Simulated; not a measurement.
V3Si:
```yaml
crystal:
  lattice:
    - [4.70134, 0.00000, 0.00000]
    - [0.00000, 4.70134, 0.00000]
    - [0.00000, 0.00000, 4.70134]
  atoms:
    - { symbol: Si, position: [0.00000, 0.00000, 0.00000] }
    - { symbol: Si, position: [0.50000, 0.50000, 0.50000] }
    - { symbol: V, position: [0.25000, 0.00000, 0.50000] }
    - { symbol: V, position: [0.50000, 0.75000, 0.00000] }
    - { symbol: V, position: [0.75000, 0.00000, 0.50000] }
    - { symbol: V, position: [0.50000, 0.25000, 0.00000] }
    - { symbol: V, position: [0.00000, 0.50000, 0.75000] }
    - { symbol: V, position: [0.00000, 0.50000, 0.25000] }
```
The run is spin-polarised; directions of the spins, atom by atom: 0 0 1 1 1 1 1 1 (weak moments, about 0.18 μB on each V).

Relaxed with PBE. Special points in fractions of this cell's reciprocal vectors: Γ (0.000, 0.000, 0.000); X (0.000, 0.500, 0.000); M (0.500, 0.500, 0.000); R (0.500, 0.500, 0.500).

Task: List the band energies nearest the Fermi level at these points for plane-wave PAW PBE.

Result: In eV from the Fermi level; about four levels below and three above (degenerate sets whole), none deeper than 8.9 eV; points with the same levels are listed once.

```
k                                  below                          above
---  -----------------------------------  -----------------------------
Γ ↑        -0.64 -0.64 -0.64 -0.09 -0.09                 1.94 1.94 1.94
X ↑              -0.72 -0.72 -0.51 -0.51            1.18 1.18 1.80 1.80
M ↑              -0.79 -0.13 -0.13 -0.04            0.32 0.32 0.39 0.39
R ↑        0.00 0.00 0.00 0.00 0.00 0.00  2.00 2.00 2.00 2.00 2.00 2.00
Γ ↓              -0.86 -0.54 -0.54 -0.54       0.08 0.08 2.10 2.10 2.10
X ↓              -0.62 -0.62 -0.35 -0.35            1.33 1.33 1.95 1.95
M ↓              -1.34 -0.64 -0.02 -0.02                 0.06 0.46 0.46
R ↓  -1.08 -1.08 -1.08 -1.08 -1.08 -1.08            0.01 0.01 0.01 0.01
```

Space group Pm-3n (A15 (Cr3Si type)). Symmetry was held in the PBE relaxation. Spin order of the final state: ferromagnetic (1.09 μB per cell), the only order run, not a proven ground state. Real V3Si is a superconductor without magnetic order, so the spin splitting here belongs to this PBE solution.

Potentials: the later of the program's two PAW sets.
